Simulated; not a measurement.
With LDA (plane waves, PAW), CuI in the wurtzite structure (P6_3mc) relaxes to a = 4.131 Å, c = 6.811 Å. Cu has 4 nearest neighbours from 2.54 Å (tetrahedral); I has 4 nearest neighbours from 2.54 Å (tetrahedral). Its formation energy from the elements is -0.11 eV/atom, with no fitted shifts.

It is gapped at this level: 1.27 eV (direct). The valence maximum lies at Γ and the conduction minimum at Γ. The electron mass is 0.13, 0.15, 0.15 mₑ (principal values).

Perturbation theory gives ε∞ = 6.62 (xx = yy), 6.78 (zz). Letting the ions move raises it to ε0 = 7.33 (xx = yy), 7.59 (zz). Born charges are Cu +0.90, I -0.90 e. The phonon dispersion is stable (no imaginary branch). Without the LO–TO term the highest mode at Γ lies at 164 cm⁻¹.

The first step of the workflow began from a Materials Project structure, measured or hypothetical; the Crystallography Open Database files this formula in space group No. 186, but the cells were not matched. It is not the phase usual at ambient conditions (space group No. 216). Symmetry was held in the LDA relaxation. No spin polarisation was allowed. The references are the lowest solids computed at this level, not always the standard phases. Scalar-relativistic: spin–orbit coupling is off unless named, which matters more the heavier the elements.

Potentials: the later of the program's two PAW sets.
